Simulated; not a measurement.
AgI (CsCl type, space group No. 221) at seven volumes, DFT-PBEsol with PAW potentials, scaled uniformly. One row is withheld.

| V (Å³/atom) | P (GPa) |
|---|---|
| 23.829 | ? |
| 24.615 | 3.19 |
| 25.401 | 1.47 |
| 26.186 | 0.00 |
| 26.972 | -1.21 |
| 27.757 | -2.21 |
| 28.543 | -3.03 |

**Question.** Fit the shown pressures and predict the withheld one.

**Answer.** P = (3/2)B₀(x^(7/2) − x^(5/2))[1 + (3/4)(B′ − 4)(x − 1)] with x = (V₀/V)^(2/3). Least squares on the six rows gives V₀ = 26.188 Å³/atom, B₀ = 44.0 GPa, B′ = 5.15. At V = 23.829, x = 1.0650 and P = 5.30 GPa. The run itself gave 5.11 GPa.

Space group Pm-3m (CsCl type). The first step of the workflow began from a Materials Project structure, measured or hypothetical; the Crystallography Open Database copy checked does not list it. It is not the phase usual at ambient conditions (space group No. 186, 216). The cell was relaxed with PBEsol under the symmetry of its start. At this level the phase is mechanically unstable. No spin polarisation was allowed. Its formation energy is positive at this level, so the cell may be metastable or incomplete. Spin–orbit coupling is left out wherever it is not named.

Potentials: the earlier of the program's two PAW sets. The files were generated under PBE; for other functionals the program regenerates the frozen cores, and for LDA and PBEsol the local potential too.
